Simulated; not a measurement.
**A decomposition energy, worked out: ZnBH6**

Level of theory: DFT PBE, scalar-relativistic, plane waves, PAW. All cells share a 420 eV cutoff and Γ-centred k meshes spaced at most about 0.3 Å⁻¹ (about 0.25 or finer for metals, 2π included). No spin polarisation.

Energies over the elements count from the elements' standard structures at the same level (H₂ as a molecule), with no fitted energy shifts.

All energies are static (0 K, no zero-point motion). With hydrogen, zero-point motion can shift formation energies by some tens of meV/atom.

A trial structure of ZnBH6 (reached from: ordered mixture on the cation sites of rhenium trioxide; relaxed: space group Fm-3m (No. 225), a = 6.264 Å) has a formation energy of 0.371 eV/atom. At its composition the lowest mixture among the elements and 3 reference phases computed alike (known compounds that weren't computed, and may change it: B3H4, B3H5) consists of these:

| phase | source | ΔE_f (eV/atom) |
| --- | --- | --- |
| Zn (solid) | element | -0.004 |
| H2 (gas) | element | 0.000 |
| ZnB2H8 (I4_122) | Materials Project | -0.047 |

The lowest database cell of Zn (-0.004) lies slightly below the reference, hence the non-zero entry.

Problem. Write the balanced decomposition and find its energy per atom, per formula unit and per mole of formula units.

Solution. Balancing Zn, B and H gives 2 ZnBH6 → Zn + 2 H2 + ZnB2H8. The left side holds 16 atoms, and the products take 1/16 (Zn), 4/16 (H2) and 11/16 (ZnB2H8) of them. The mixture therefore lies at 1/16 × (-0.004) + 4/16 × (0.000) + 11/16 × (-0.047) = -0.033 eV/atom. The reaction energy is -0.033 − (0.371) = -0.404 eV/atom. Times 8 atoms that is -3.232 eV per ZnBH6, and times 96.485 it is -312 kJ per mole of ZnBH6. Decomposition is downhill, so the trial structure is unstable against this mixture. Entropy of the gas would favour the products further at finite temperature.
